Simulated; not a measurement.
The cell comes from COD entry 9008822, which wasn't checked; take it as a given geometry. The listed cell was then made from it by scaling, straining or moving an atom.

SrMg: DFT, PBE, PAW with the program's default frozen-core files, scalar-relativistic. What sets it apart from a plain run of this crystal: xy engineering shear strain of +4 %.

Command: `dft run input.yaml --threads 1 --pin off --max-ram 2048MiB --backend cpu --events-out ev --progress --plain --runs-dir out` The run took 7.2 s on 1 thread of Arm Neoverse V1 (shared host), peak memory 0.38 GiB.

```yaml
crystal:
  lattice:
    - [3.9, 0.078, 0.0]
    - [0.078, 3.9, 0.0]
    - [0.0, 0.0, 3.9]
  atoms:
    - { symbol: Sr, position: [0.5, 0.5, 0.5] }
    - { symbol: Mg, position: [0.0, 0.0, 0.0] }
kpoints:
  mp_grid: { grid: [9, 9, 9] }
scf:
  occupations: { method: fermi_dirac, width: 0.05 }
hamiltonian:
  xc: pbe
  pseudopotentials: { kind: paw }
output:
  forces: true
  stress: true
  eigenvalues: true
  efg: { contact_densities: true }
```

Output (standing set-up lines are left out):

```
Crystal: 2 atoms, lattice volume = 59.295 Å³
Symmetry: 8 space group operations
Space group: Cmmm (ITA 65), of the structure as read, at distance tolerance 3.9e-5 Å
k-points: 125 of 729
SCF iter   1: F=—  HF=-5467.908042 eV  |F-HF|=—  |Δ(HF+E_count)|=         —  Δρ=9.57e-4  dr2=5.86e-4  ethr=1.77e-3  ⟨swp⟩=7.2  Hψ=11444  notcnv=0
preconditioner: auto → none  [metal: Δε(μ)=0.005 eV  Ē_g=4.221 eV  σ=0.050 eV  W_gap=0.03  n_scr=8 (ndim 8)  ℏωp=9.6 eV  f_vac=0.000  D(μ)=1.43/eV (n_scr^D=6)  sad-step TF]
SCF iter   2: F=—  HF=-5467.908440 eV  |F-HF|=—  |Δ(HF+E_count)|=   3.98e-4  Δρ=5.87e-4  dr2=2.63e-4  ethr=2.93e-6  ⟨swp⟩=3.3  Hψ=4743  notcnv=0
SCF iter   3: F=—  HF=-5467.908517 eV  |F-HF|=—  |Δ(HF+E_count)|=   7.77e-5  Δρ=2.20e-4  dr2=1.24e-5  ethr=1.32e-6  ⟨swp⟩=3.0  Hψ=3022  notcnv=0
SCF iter   4: F=—  HF=-5467.908550 eV  |F-HF|=—  |Δ(HF+E_count)|=   3.30e-5  Δρ=7.64e-5  dr2=1.55e-6  ethr=6.21e-8  ⟨swp⟩=2.0  Hψ=2995  notcnv=0
iter 5 did not close the SCF: its close was put off for the readings that it lacked (scf_convergence_deferred on its scf_iter line)
SCF iter   5: F=-5467.908550 eV  HF=-5467.908550 eV  |F-HF|=5.34e-8  |Δ(HF+E_count)|=   6.92e-7  Δρ=1.64e-5  dr2=9.60e-8  ethr=7.75e-9  ⟨swp⟩=2.0  Hψ=2882  notcnv=0
SCF iter   6: F=-5467.908550 eV  HF=-5467.908550 eV  |F-HF|=2.61e-9  |Δ(HF+E_count)|=   2.47e-8  Δρ=4.89e-6  dr2=5.07e-9  ethr=4.80e-10  ⟨swp⟩=5.2  Hψ=9043  notcnv=0
SCF 1 converged in 6 iterations: F = -5467.908550 eV  dr2 = 5.07e-9
  greatest PAW one-centre occupation: 1.000 electrons in one spin orbital (limit 2), on the Mg atom at site 1 (counted from 0), in its partial waves of l = 0
SCF converged after 6 iterations
Free energy (F): -5467.908550 eV
Harris-Foulkes:  -5467.908550 eV  (|F-HF|=2.61e-9)
Internal energy: -5467.896914 eV  (E = F + TS)
E sigma→0 (E₀):  -5467.902732 eV
Entropy (-TS):   -0.011635 eV (-5.818 meV/atom)
Fermi energy:    7.177695 eV
--- Per-component energies (eV) ---
  E_band       = -446.667288
  E_kinetic    = 321.346581
  E_local      = -2311.387130  (includes V_loc(G=0)·N_el)
  E_nonlocal   = 298.650011
  E_hartree    = 756.133713
  E_xc         = -201.891557
  E_vxc        = -198.961300  (∫ρ·V_xc dr)
  E_paw        = -2987.104862  (= ΣΔE_a)
  E_vpaw       = -68.583740  (= ΣTr[D̂ρ^β])
  E_aug_tail   = -0.000004  (compensation charges beyond the density's cutoff)
  E_ewald      = -1343.643667
  E_smearing   = -0.011635  (= −TS)
  E_closure    = -0.000000  (closes the sum)
  Σ components = -5467.908550   (vs F -5467.908550, Δ=0.00e0)
--- Forces (eV/Å), atoms counted from 1 ---
  atom   1  Sr     0.00000000     0.00000000    -0.00000000
  atom   2  Mg     0.00000000     0.00000000     0.00000000
  max |Σ_I F_I| component: 3.16e-30 eV/Å
--- Stress (GPa, compression-positive) ---
        6.210848      -1.266645      -0.000000
       -1.266645       6.210848      -0.000000
       -0.000000      -0.000000       6.209295
  P = ⅓ Tr σ = 6.2103 GPa (62.103 kbar)
--- PAW observables at the nuclei: V_zz in 10²¹ V/m², potentials from the cell's mean, atoms counted from 1 ---
  atom   1  Sr V_zz =    -0.333019   η = 0.0815   by run symmetry: allowed
            electrostatic potential = -5506.710036 V   contact ρ = 401083.079084 e/Å³
  atom   2  Mg V_zz =    -0.239695   η = 0.8541   by run symmetry: allowed
            electrostatic potential = -1101.553218 V   contact ρ = 7803.526534 e/Å³
--- Band table (eV; the first three rows and the last of 125) ---
  k-point 0: bands = ["-68.5477", "-35.3108", "-35.3034", "-35.2949", "-28.3361", "-10.3057", "-10.2935", "-10.2783", "1.9249", "7.8412", "7.8548", "11.6214", "11.6227", "11.6336"]
  k-point 1: bands = ["-68.5477", "-35.3108", "-35.3035", "-35.2949", "-28.3340", "-10.3301", "-10.3025", "-10.2751", "2.0811", "7.7299", "7.9435", "11.0170", "11.1654", "11.4022"]
  k-point 2: bands = ["-68.5477", "-35.3108", "-35.3040", "-35.2949", "-28.3288", "-10.4211", "-10.2942", "-10.2671", "2.5312", "7.2116", "8.1952", "10.2997", "10.5311", "11.4380"]
  k-point 124: bands = ["-68.5476", "-35.3119", "-35.3045", "-35.2962", "-28.2871", "-10.4999", "-10.4986", "-10.4946", "6.1121", "6.3599", "6.4645", "8.8021", "10.7102", "10.7811"]
```
